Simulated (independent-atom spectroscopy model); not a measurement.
Model calculation of the specular X-ray reflectivity by Parratt recursion with Névot-Croce roughness and Henke factors; no beam divergence or background; θ is the grazing angle of incidence, not 2θ. Photon energy 17479.3 eV (λ = 0.7093 Å).

Question: A film of Fe lies on Al₂O₃ (density 3.95 g/cm³, roughness 0.67 nm). What thickness, density and surface roughness give this curve?

(θ (°), log₁₀ R): (0.100, -0.02), (0.150, -0.29), (0.200, -0.79), (0.250, -1.45), (0.300, -2.33), (0.350, -2.90), (0.400, -2.76), (0.450, -2.85), (0.500, -3.17), (0.550, -3.73), (0.600, -4.28), (0.650, -4.22), (0.700, -4.18), (0.750, -4.36), (0.800, -4.76), (0.850, -5.30), (0.900, -5.57), (0.950, -5.51), (1.000, -5.59), (1.050, -5.86), (1.100, -6.31), (1.150, -6.78), (1.200, -6.92), (1.250, -6.97), (1.300, -7.15), (1.350, -7.49), (1.400, -7.95), (1.450, -8.33), (1.500, -8.48), (1.550, -8.63), (1.600, -8.90)

Answer: The curve was made with thickness 7.09 nm, density 6.84 g/cm³ and roughness 0.61 nm. In a fit the fringe spacing fixes the thickness, the fringe contrast, and the critical angle where the film's is the higher one, the density, and the decay at high angle the roughness. Three successive clear minima on this grid, from 0.35° to 0.9°, give λ/(2Δsin θ) ≈ 7.4 nm without a refraction correction.
